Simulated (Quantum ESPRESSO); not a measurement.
Field gradients of RbAlF4 from a PBE PAW density (pw.x of a modified build of Quantum ESPRESSO, JTH datasets) with the all-electron reconstruction of Petrilli and co-workers. The input of pw.x:

```
&CONTROL
  calculation = 'scf'
  prefix = 'x'
  pseudo_dir = './pseudo'
  outdir = './out'
  tprnfor = .true.
/
&SYSTEM
  ibrav = 0
  nat = 12
  ntyp = 3
  ecutwfc = 45
  ecutrho = 180
  occupations = 'fixed'
  nbnd = 44
/
&ELECTRONS
  conv_thr = 1e-11
/
ATOMIC_SPECIES
Rb 85.468 Rb.GGA_PBE-JTH.UPF
Al 26.982 Al.GGA_PBE-JTH.UPF
F 18.998 F.GGA_PBE-JTH.UPF
CELL_PARAMETERS angstrom
    5.142031200000     0.000000000000     0.000000000000
    0.000000000000     5.142031200000     0.000000000000
    0.000000000000     0.000000000000     6.162279200000
ATOMIC_POSITIONS crystal
Rb     0.500000000000     0.000000000000     0.500000000000
Rb     0.000000000000     0.500000000000     0.500000000000
Al     0.500000000000     0.500000000000     0.000000000000
Al     0.000000000000     0.000000000000     0.000000000000
F      0.500000000000     0.500000000000     0.286576469100
F      0.500000000000     0.500000000000     0.713423530900
F      0.000000000000     0.000000000000     0.713423530900
F      0.000000000000     0.000000000000     0.286576469100
F      0.201988288600     0.701988288600     0.000000000000
F      0.798011711400     0.298011711400     0.000000000000
F      0.298011711400     0.201988288600     0.000000000000
F      0.701988288600     0.798011711400     0.000000000000
K_POINTS automatic
5 5 4 0 0 0
```
The cell was made here from a computed Materials Project entry: strained by -2 % along the unique axis and by +1 % across it, atoms relaxed (PBE without dispersion, pw.x of Quantum ESPRESSO, symmetry kept). The parent is RbAlF4 in P4/mbm; whether this form has been observed was not checked. Stability against distortions was not tested.

Vzz is the sum of three terms, each taken along its main axis: the smooth valence density, the ions (nucleus and frozen core) with the augmentation charges of all other spheres, and the all-electron minus smooth density in the atom's own sphere. The split hangs on the datasets.  Cores are frozen. Against all-electron runs on small test molecules, this scheme's |Vzz| missed by −7 % on Al, −6 to +4 % (−29 % in KF) on F. Rb had no test against all-electron runs.

```tsv
site	smooth valence density	ions and other spheres	own sphere	Vzz (a.u.)
Rb (atoms 1, 2)	0.023	-0.021	[?]	[?]
Al (atoms 3, 4)	-0.106	0.063	[?]	[?]
F1 (atoms 5, 6, 7, 8)	-0.105	0.220	[?]	[?]
F2 (atoms 9, 10, 11, 12)	-0.142	0.352	[?]	[?]
```

**Question.** What belongs in the gaps?

**Answer.** 
- Rb (atoms 1, 2), own sphere: 0.112
- Rb (atoms 1, 2), Vzz (a.u.): 0.114
- Al (atoms 3, 4), own sphere: -0.283
- Al (atoms 3, 4), Vzz (a.u.): -0.327
- F1 (atoms 5, 6, 7, 8), own sphere: 0.503
- F1 (atoms 5, 6, 7, 8), Vzz (a.u.): 0.618
- F2 (atoms 9, 10, 11, 12), own sphere: 0.980
- F2 (atoms 9, 10, 11, 12), Vzz (a.u.): 1.190
